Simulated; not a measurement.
Mg2Ga5 (I4/mmm), relaxed with PBE (plane waves, PAW): a = 8.707 Å, b = 8.707 Å, c = 7.158 Å, α = 90.00°, β = 90.00°, γ = 90.00°.

| Quantity | Value |
|---|---|
| ΔH_f (eV/atom) | -0.12 |

### Question
The same phase is relaxed and computed with r²SCAN in the same code. What are the cell and these values now?

### Answer
a = 8.585 Å, b = 8.585 Å, c = 7.052 Å, α = 90.00°, β = 90.00°, γ = 90.00°.

- ΔH_f (eV/atom) = -0.14

Standing as an ambient phase not checked: Mg2Ga5, I4/mmm (Mg on 8h, Ga on 16n, Ga on 4e). All cells were relaxed under the symmetry of their starts (and spin orders); stability against distortions was not tested throughout. Scalar-relativistic: spin–orbit coupling is off unless named, which matters more the heavier the elements.

Potentials: the earlier of the program's two PAW sets. The files were generated under PBE; for other functionals the program regenerates the frozen cores, and for LDA and PBEsol the local potential too.

The program is a plane-wave DFT code.

Formation energies count from the lowest solids of the elements computed at the same level, not from gases.
